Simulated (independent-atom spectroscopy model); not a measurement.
Angle-resolved photoemission from 0.5 nm In on Si

Calculated: angle-resolved photoelectron peak ratio of a uniform film on a substrate, with effective attenuation lengths from TPP-2M inelastic mean free paths (nominal band gaps) corrected for elastic scattering by the single-scattering albedo, Dirac-Hartree-Slater cross sections, magic-angle geometry in the dipole approximation. Angles are from the surface normal. Film In (7.17 g/cm³) on Si (2.33 g/cm³), photon energy 1486.7 eV, peaks In 3d5/2 (film) and Si 2s (substrate).

Attenuation lengths: 1.97 nm for the film peak in the film, 2.43 nm for the substrate peak in the film and 2.75 nm in the substrate.

The ratio is R = R∞·[1 − exp(−d/(L_f cos θ))]/exp(−d/(L_s cos θ)), with L_f and L_s the first two lengths and R∞ = 7.372 the ratio of the bulk signals, which holds the third.

```
emission angle (°)  film/substrate ratio
                 0                  2.03
                10                  2.07
                20                  2.18
                30                  2.38
                40                  2.72
                45                  2.98
                50                  3.32
                55                  3.78
```
